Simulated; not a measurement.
**Is this GeB₄P stable against decomposition?**

Computed with DFT PBE, scalar-relativistic, plane waves, PAW. All cells share a 420 eV cutoff and Γ-centred k meshes spaced at most about 0.3 Å⁻¹ (about 0.25 or finer for metals, 2π included). No spin polarisation.

Formation energies are uncorrected and refer to the elements' standard structures at the same level. The references include black phosphorus.

Temperature and zero-point effects are left out. The reference form of P is held partly by dispersion forces, which this level lacks.

The competitors are the elements and 5 reference phases of this chemical system (from databases or known types: B6P, BP, GeP, GeP2, GeP3), relaxed at the same level; other known phases may be missing.

The candidate was reached from: TiVH4 type (R-3m).

```yaml
crystal:
  lattice:
    - [1.51127, 0.87253, 8.19750]
    - [-1.51127, 0.87253, 8.19750]
    - [0.00000, -1.74507, 8.19750]
  atoms:
    - { symbol: Ge, position: [0.00000, 0.00000, 0.00000] }
    - { symbol: B, position: [0.57754, 0.57754, 0.57754] }
    - { symbol: B, position: [0.09404, 0.09404, 0.09404] }
    - { symbol: B, position: [0.90596, 0.90596, 0.90596] }
    - { symbol: B, position: [0.42246, 0.42246, 0.42246] }
    - { symbol: P, position: [0.50000, 0.50000, 0.50000] }
```

Question: Is it stable, and against what?

Answer: Not stable. Its formation energy is 0.581 eV/atom. The lowest competing mixture at this composition is this:

```tsv
phase	space group	source	share of atoms	ΔE_f (eV/atom)
Ge	-	element	0.1667	-0.0032
BP	F-43m (No. 216)	Materials Project	0.1333	-0.429
B6P	R-3m (No. 166)	Materials Project	0.7000	-0.297
```

The lowest database cell of Ge (-0.0032) lies slightly below the reference, hence the non-zero entry.

The mixture lies at -0.266 eV/atom, and the candidate lies 0.85 eV/atom above it. The candidate matches no cell in the subsets of the Crystallography Open Database and the Materials Project at hand. A phase this far over the hull is unlikely to be made. It holds B–B nets (shortest 1.75 Å).
